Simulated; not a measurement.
Relaxed HfO2 (rutile):

```
HfO2
1.0
    9.57782     0.00000     0.00000
    4.78891     4.78891     0.00000
    0.00000     0.00000     3.18580
Hf O
4 8
Cartesian
  0.00000   0.00000   0.00000
  4.78891   0.00000   0.00000
  2.39446   2.39446   1.59290
  7.18337   2.39446   1.59290
 10.51218   3.85456   1.59290
  5.72327   3.85456   1.59290
  3.85456   0.93435   1.59290
  8.64347   0.93435   1.59290
  3.32881   3.32881   0.00000
  8.11772   3.32881   0.00000
  1.46010   1.46010   0.00000
  6.24901   1.46010   0.00000
```

The atoms are displaced by Q × the pattern below (from a DFPT mode at M = (0.5, 0.5, 0.0), largest move 1; Q in Å), at fixed cell. It is one choice among 2 degenerate patterns. (q is in reciprocal vectors of the primitive cell; the cell shown is doubled to hold the pattern.)

| atom | x | y | z |
|---|---|---|---|
| O5 | 0.000 | 0.000 | -1.000 |
| O6 | 0.000 | 0.000 | 1.000 |
| O7 | 0.000 | 0.000 | 1.000 |
| O8 | 0.000 | 0.000 | -1.000 |
| O9 | 0.000 | 0.000 | -0.026 |
| O10 | 0.000 | 0.000 | 0.026 |
| O11 | 0.000 | 0.000 | 0.026 |
| O12 | 0.000 | 0.000 | -0.026 |

Atoms not listed stay in place.

Computed with LDA (plane waves to 420 eV, PAW, scalar-relativistic). k mesh 7×7×10 (Γ-centred), Fermi-Dirac smearing 0.05 eV. E stands for the smeared free energy. HfO2 is run without spin polarisation. HfO2 was relaxed with its symmetry unable to fall. Spin-orbit coupling is left out, though Hf is heavy. This structure of HfO2 comes from the Materials Project and wasn't matched to a measured cell, so whether it has been observed is unchecked; the measured ambient cells at hand have space group No. 14 or 225. The zero of ΔE is the undisplaced structure.

| Q (Å) | ΔE (meV/cell) |
|---|---|
| -0.280 | 2446 |
| -0.187 | 1051 |
| -0.093 | 257 |
| 0.000 | 0 |
| 0.093 | 257 |
| 0.187 | 1051 |
| 0.280 | 2446 |

Which DFPT wavenumber at M = (0.5, 0.5, 0.0) belongs to this mode?
(A) 363 cm⁻¹
(B) 782 cm⁻¹
(C) 186 cm⁻¹
(D) 499 cm⁻¹

D, 499 cm⁻¹. The curvature of the scan gives 499 cm⁻¹

(For displaced atoms, the force is minus the slope of the energy, and its curvature is a force constant, which sets phonon frequencies.)
